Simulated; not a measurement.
A starting guess for C$_{2}$NiS$_{2}$:

```xyz
15
Lattice="8.7531 0.0000 0.0000 -4.3765 7.5804 0.0000 0.0000 0.0000 3.4000" Properties=species:S:1:pos:R:3 pbc="T T T"
C      1.2211     0.7050     0.0000
C      7.5320     0.7050     0.0000
C      4.3765     6.1704     0.0000
C      3.1555     6.8754     0.0000
C     -3.1555     6.8754     0.0000
C      0.0000     1.4100     0.0000
S      2.7280     1.5750     0.0000
S      6.0251     1.5750     0.0000
S      4.3765     4.4304     0.0000
S      1.6486     6.0054     0.0000
S     -1.6486     6.0054     0.0000
S      0.0000     3.1500     0.0000
Ni     4.3765     0.0000     0.0000
Ni    -2.1883     3.7902     0.0000
Ni     2.1883     3.7902     0.0000
```

**Question.** What pressure and largest force component does plane-wave PAW PBE+D3(BJ) find here?

**Answer.** -5.7 GPa and 0.49 eV/Å.

**Question.** Cell and atoms are relaxed under the start's symmetry. What changes?

**Answer.** The volume shrinks by 2.8 % and the energy changes by -17 meV/atom; space group P6/mmm. Structure at the end of this first relaxation, on a coarse k-mesh:
```xyz
15
Lattice="8.5954 0.0000 0.0000 -4.2977 7.4438 0.0000 0.0000 0.0000 3.4281" Properties=species:S:1:pos:R:3 pbc="T T T"
C      1.2203     0.7045     0.0000
C      7.3751     0.7045     0.0000
C      4.2977     6.0348     0.0000
C      3.0774     6.7393     0.0000
C     -3.0774     6.7393     0.0000
C      0.0000     1.4091     0.0000
S      2.7097     1.5644     0.0000
S      5.8857     1.5644     0.0000
S      4.2977     4.3150     0.0000
S      1.5880     5.8794     0.0000
S     -1.5880     5.8794     0.0000
S      0.0000     3.1289     0.0000
Ni     4.2977     0.0000     0.0000
Ni    -2.1488     3.7219     0.0000
Ni     2.1488     3.7219     0.0000
```

A generated model cell of a layered coordination framework: flat Ni$_{3}$(C$_{6}$S$_{6}$) sheets, stacked eclipsed; neither database checked (COD, Materials Project) lists it. Its standing as an ambient phase is unchecked. The PBE+D3(BJ) relaxation kept the symmetry of its start; whether a distortion lowers the energy is not shown. No spin polarisation was allowed.

Potentials: the later of the program's two PAW sets.
